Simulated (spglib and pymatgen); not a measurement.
```cif
data_C12Sc16
_chemical_formula_sum 'Sc16 C12'
_space_group_name_H-M_alt 'I-43d'
_space_group_IT_number 220
_space_group_name_Hall 'I -4bd 2c 3'
_cell_length_a 7.21440
_cell_length_b 7.21440
_cell_length_c 7.21440
_cell_angle_alpha 90.000
_cell_angle_beta 90.000
_cell_angle_gamma 90.000
loop_
_atom_site_label
_atom_site_type_symbol
_atom_site_symmetry_multiplicity
_atom_site_Wyckoff_symbol
_atom_site_fract_x
_atom_site_fract_y
_atom_site_fract_z
_atom_site_occupancy
Sc1 Sc 16 c 0.20057 0.20057 0.20057 1
C1 C 12 b 0.12500 0.50000 0.25000 1
```

Task: List the strongest reflections for Ag Kα radiation (λ = 0.560885 Å).

Result: Simulated powder pattern, Ag Kα, λ = 0.560885 Å (kinematic, ideal powder, no thermal factors, no anomalous dispersion; the 30 strongest lines at most, above 1 %, up to 2θ = 30°):

```
2θ (°)  I/Imax (%)          hkl
------  ----------  -----------
10.93           22        (211)
12.62           81        (220)
14.12          100        (310)
16.73           42        (321)
17.89          5.6        (400)
20.02          1.1        (420)
21.01           20        (332)
21.96           14        (422)
22.86           47  (431)+(510)
24.59           23        (521)
26.20          4.1        (530)
27.73           12  (532)+(611)
28.46          2.6        (620)
29.18           12        (541)
```

Structure: Materials Project mp-15661, relaxed with DFT. (spglib and pymatgen; tolerance 0.01 Å.)
